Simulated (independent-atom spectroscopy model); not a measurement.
## CsRb₂VF₆: X-ray fluorescence

Material: CsRb₂VF₆, density 3.619 g/cm³ (from a DFT-relaxed cell). Simulated primary fluorescence of a thick homogeneous sample (Sherman equation, xraylib cascade cross sections); no secondary enhancement or detector response. Only a fixed set of main lines is modelled (Kα, Kβ; from Sc Lℓ, Lη, Lα, Lβ1-4,6,15, Lγ1-3; from Gd Mα and Mβ, which are rough), and Siegbahn partners within 80 eV are merged at their weighted mean. Lines under 1 keV or 0.3 % are left out.

Conditions: 22.163 keV photons, incidence 90°, take-off 30° from the surface.

```csv
energy (keV),assignment,relative intensity,depth (μm)
4.285,"Cs Lα1,2",0.32,3.9
4.950,"V Kα1,2",0.73,5.6
13.375,"Rb Kα1,2",100.0,27
14.958,"Rb Kβ1,3",19.4,33
15.185,Rb Kβ2,2.3,34
```

The depth is the 1/e sampling depth of each line in this geometry.

**Question.** How do the shares of the listed intensity compare with the atomic fractions?

**Answer.** Rb: 99.1 % of the intensity, 20.0 % of the atoms; V: 0.6 % of the intensity, 10.0 % of the atoms; Cs: 0.3 % of the intensity, 10.0 % of the atoms. Excitation, fluorescence yield and absorption in the matrix differ from line to line. No peak is listed for F (not excited, outside the range or under the cut).
